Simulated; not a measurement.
ZrN (rock salt)

```
ZrN
1.0
    0.00000     4.58649     4.58649
    2.29325     2.29325     4.58649
    2.29325     2.29325     0.00000
N Zr
2 2
Direct
  0.00000   0.00000   0.00000
  0.50000   0.00000   0.00000
  0.00000   0.50000   0.50000
  0.50000   0.50000   0.50000
```

A phonon eigenvector at X = (0.5, 0.5, 0.0) is frozen into this cell: atom i moves by Q times the vector below, so Q is the largest atomic displacement, in Å. The cell is held. It is one choice among 2 degenerate patterns. (q is in reciprocal vectors of the primitive cell; the cell shown is doubled to hold the pattern.)

```json
[
 {"atom": "N1", "x": "0.000", "y": "-0.505", "z": "0.000"},
 {"atom": "N2", "x": "0.000", "y": "0.505", "z": "0.000"},
 {"atom": "Zr3", "x": "0.000", "y": "1.000", "z": "0.000"},
 {"atom": "Zr4", "x": "0.000", "y": "-1.000", "z": "0.000"}
]
```

All values below come from r2SCAN (plane waves to 500 eV, PAW, scalar-relativistic). k mesh 17×17×17 (Γ-centred), Fermi-Dirac smearing 0.05 eV. With partly filled bands, energies and forces of such displacements shift with the k mesh and the smearing. The PAW data are the program's earlier set. ZrN is run without spin polarisation. ZrN was relaxed with its symmetry unable to fall.

At one point of the scan the forces (eV/Å) are:

```
atom     Fx      Fy     Fz
----  -----  ------  -----
N1    0.000  -0.062  0.000
N2    0.000   0.062  0.000
Zr3   0.000   0.811  0.000
Zr4   0.000  -0.811  0.000
```

Which point is it?
(A) Q = -0.150 Å
(B) Q = -0.180 Å
(C) Q = -0.060 Å
(D) Q = -0.030 Å

C, Q = -0.060 Å

(For displaced atoms, the force is minus the slope of the energy, and its curvature is a force constant, which sets phonon frequencies.)
